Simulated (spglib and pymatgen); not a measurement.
Space group I-4 (No. 82); a = b = 5.5659 Å, c = 10.9134 Å, α = β = γ = 90.00°

```tsv
atom	site	symmetry	x	y	z
Al	2d	-4..	0.5000	0.0000	0.2500
Al	2b	-4..	0.0000	0.0000	0.5000
Zn	2a	-4..	0.0000	0.0000	0.0000
Se	8g	1	0.2381	0.2509	0.3687
```

All Al atoms are moved by 0.15 Å along [111], the rest is kept.

What space group results, and how do the sites split?

Triclinic, point group 1 (order 1, from 4), Pearson symbol aP7. (No energy is implied.) Sites in one of the equivalent settings:

Space group P1 (No. 1); a = 5.566 Å, b = 5.566 Å, c = 6.728 Å, α = 114.43°, β = 114.43°, γ = 90.00°

```tsv
atom	site	symmetry	x	y	z
Al	1a	1	0.7500	0.2500	0.5223
Al	1a	1	0.5000	0.5000	0.0223
Zn	1a	1	0.0000	0.0000	0.0000
Se	1a	1	0.3805	0.8695	0.2626
Se	1a	1	0.6068	0.6196	0.7374
Se	1a	1	0.8822	0.3932	0.2626
Se	1a	1	0.1305	0.1178	0.7374
```

Coordinates from mp-7907 of the Materials Project (computed, not measured). (spglib and pymatgen; tolerance 0.01 Å.)
